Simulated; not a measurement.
Phonons of RaS (WC-type structure)

Level of theory: DFT, PBEsol, scalar-relativistic, no spin polarisation; plane waves to 600 eV with PAW datasets, Gaussian smearing of 0.05 eV. The datasets are the program's generated set soft_2.

```
CELL_PARAMETERS angstrom
4.41532 0.00000 0.00000
-2.20766 3.82378 0.00000
0.00000 0.00000 4.02464
ATOMIC_POSITIONS crystal
Ra 0.00000 0.00000 0.00000
S 0.66667 0.33333 0.50000
```

This is a trial structure: the heavier alkaline earths' oxides and chalcogenides take the rock-salt structure.

Force constants come from finite displacements in a 2×2×2 supercell (the unit cell's 6×6×6 k-mesh, folded to it); the long-range dipole term is included. Masses typed (u): Ra 226.0. Points in reciprocal vectors of this cell: Γ = (0.000, 0.000, 0.000), M = (0.500, 0.000, 0.000), K = (0.333, 0.333, 0.000), A = (0.000, 0.000, 0.500), L = (0.500, 0.000, 0.500), H = (0.333, 0.333, 0.500).

Frequencies at the named points (cm⁻¹, imaginary ones negative):
| point | ω (cm⁻¹) |
| --- | --- |
| Γ | 0 0 0 141 155 231 |
| M | 40 40 96 146 151 212 |
| K | 42 76 82 152 178 181 |
| A | 49 49 105 139 139 240 |
| L | 56 70 73 159 169 199 |
| H | 57 67 69 164 169 196 |

(1) Is the structure dynamically stable along this path, and where does the spectrum end?

(2) What does the harmonic approximation give for the vibrational free energy, entropy and heat capacity?

Answers:

(1) Yes: no branch is imaginary beyond numerical noise. The highest frequency is 247 cm⁻¹, between Γ and A. Points that don't fit the supercell are interpolated. At Γ the polar modes depend on the direction of approach; the table gives the limit along the path's first leg.

(2) Zero-point energy 21.8 meV/atom.
```json
{"T (K)": "100", "F_vib (meV/atom)": "13.0", "S (J/K per mole of atoms)": "19.2", "C_V (J/K per mole of atoms)": "19.2"}
{"T (K)": "200", "F_vib (meV/atom)": "-15.3", "S (J/K per mole of atoms)": "34.1", "C_V (J/K per mole of atoms)": "23.2"}
{"T (K)": "300", "F_vib (meV/atom)": "-56.0", "S (J/K per mole of atoms)": "43.8", "C_V (J/K per mole of atoms)": "24.1"}
{"T (K)": "400", "F_vib (meV/atom)": "-105.1", "S (J/K per mole of atoms)": "50.8", "C_V (J/K per mole of atoms)": "24.5"}
{"T (K)": "500", "F_vib (meV/atom)": "-160.7", "S (J/K per mole of atoms)": "56.2", "C_V (J/K per mole of atoms)": "24.6"}
{"T (K)": "600", "F_vib (meV/atom)": "-221.4", "S (J/K per mole of atoms)": "60.7", "C_V (J/K per mole of atoms)": "24.7"}
{"T (K)": "700", "F_vib (meV/atom)": "-286.3", "S (J/K per mole of atoms)": "64.6", "C_V (J/K per mole of atoms)": "24.8"}
{"T (K)": "800", "F_vib (meV/atom)": "-355.0", "S (J/K per mole of atoms)": "67.9", "C_V (J/K per mole of atoms)": "24.8"}
{"T (K)": "900", "F_vib (meV/atom)": "-426.9", "S (J/K per mole of atoms)": "70.8", "C_V (J/K per mole of atoms)": "24.8"}
{"T (K)": "1000", "F_vib (meV/atom)": "-501.7", "S (J/K per mole of atoms)": "73.4", "C_V (J/K per mole of atoms)": "24.9"}
```

The highest mode, 247 cm⁻¹, is worth 360 K. At 300 K the heat capacity has reached 97 % of the classical limit 3R = 24.9 J/K per mole of atoms: a mode at k_BT already holds 92 % of its classical share, and one at 1.5 k_BT 83 %.

It took of the order of 13 core-minutes on a shared host.

No spin–orbit coupling, a notable omission for heavy elements.
